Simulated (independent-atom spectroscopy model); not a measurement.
Simulated survey. Each area is atoms × Dirac-Hartree-Slater cross section × dipole angular factor (unpolarised light) × TPP-2M mean free path, with flat transmission and tabulated elemental binding energies, so there are no chemical shifts. The TPP-2M gap parameter is set to 0, which shortens the paths if the solid is an insulator. Listed are full shells bound by more than 14 eV, with kinetic energy above 150 eV and area above 1 % of the strongest (a doublet is listed only if both partners pass the cuts on binding and kinetic energy, and then whole if its stronger partner passes 1 %); Auger lines and the 2s levels of N, O and F are left out, and shallow levels are bands in real solids. Conditions: photon energy 1486.7 eV, 60° between source and analyser; density 5.993 g/cm³.

Q: Which composition gives this spectrum?

```tsv
binding energy (eV)	relative intensity
20.0	6.1
27.0	1.4
36.0	2.1
69.0	11.4
70.0	7.8
142.6	68.5
182.0	21.9
189.0	11.3
257.0	10.0
271.0	24.2
284.2	6.3
286.0	10.8
378.6	9.0
1189.6	100.0
1221.9	64.1
```

In this model the signal per atom, relative to the largest, is 1.00 for the peak at 1189.6, 0.219 for the peak at 182.0, 0.0628 for the peak at 284.2.

A. Gd₂C₂Br
B. GdCBr
C. Gd₂C₃Br
D. Gd₂CBr

A: B. Assignments: 20.0 Gd 5p, 27.0 Br 4s, 36.0 Gd 5s, 69.0 Br 3d5/2, 70.0 Br 3d3/2, 142.6 Gd 4d, 182.0 Br 3p3/2, 189.0 Br 3p1/2, 257.0 Br 3s, 271.0 Gd 4p3/2, 284.2 C 1s, 286.0 Gd 4p1/2, 378.6 Gd 4s, 1189.6 Gd 3d5/2, 1221.9 Gd 3d3/2. Intensity over signal per atom gives Gd 100.0/1.00 ≈ 100, Br 21.9/0.219 ≈ 100, C 6.3/0.0628 ≈ 100, in the ratio 1 : 1 : 1.
